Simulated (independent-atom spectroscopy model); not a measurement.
# Angle-resolved photoemission from 3 nm LiF on Si

Simulated: angle-resolved photoelectron peak ratio of a uniform film on a substrate, with effective attenuation lengths from TPP-2M inelastic mean free paths (nominal band gaps) corrected for elastic scattering by the single-scattering albedo, Dirac-Hartree-Slater cross sections, magic-angle geometry in the dipole approximation. Angles are from the surface normal. Film LiF (2.61 g/cm³) on Si (2.33 g/cm³), photon energy 1253.6 eV, peaks F 1s (film) and Si 2s (substrate).

Attenuation lengths: 2.21 nm for the film peak in the film, 3.87 nm for the substrate peak in the film and 2.33 nm in the substrate.

The ratio is R = R∞·[1 − exp(−d/(L_f cos θ))]/exp(−d/(L_s cos θ)), with L_f and L_s the first two lengths and R∞ = 5.713 the ratio of the bulk signals, which holds the third.

```csv
emission angle (°),film/substrate ratio
0,9.20
10,9.38
20,9.95
30,11.1
40,13.0
45,14.6
50,16.8
55,20.0
```
